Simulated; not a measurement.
An input:

Input:
```yaml
crystal:
  lattice:
    - [1.8797501071, 1.0852742303, 3.485767]
    - [-1.8797501071, 1.0852742303, 3.485767]
    - [0.0, -2.1705484606, 3.485767]
  atoms:
    - { symbol: As, position: [0.22754, 0.22754, 0.22754] }
    - { symbol: As, position: [0.77246, 0.77246, 0.77246] }
kpoints:
  mp_grid: { grid: [8, 8, 8] }
basis: { xc_grid: 2 }
hamiltonian:
  xc: pbe
  pseudopotentials: { paw: { folder: ./paw }, kind: paw }
scf:
  occupations: { method: gaussian, width: 0.05 }
relax:
  f_tol: 0.02
  max_steps: 150
  cell: {}
output: { eigenvalues: true }
```

Question: How many symmetry operations and irreducible k-points will the run report?

Answer: 12 operations, 65 of 512 k-points.

Question: With a cutoff of 420 eV, how many plane waves at Γ?

Answer: 845.

It took roughly 20 core-seconds on shared server cores.

Space group R-3m (A7 (α-As type)). Symmetry was held in the PBE relaxation.

Potentials: the earlier of the program's two PAW sets.

The program is a plane-wave DFT code.
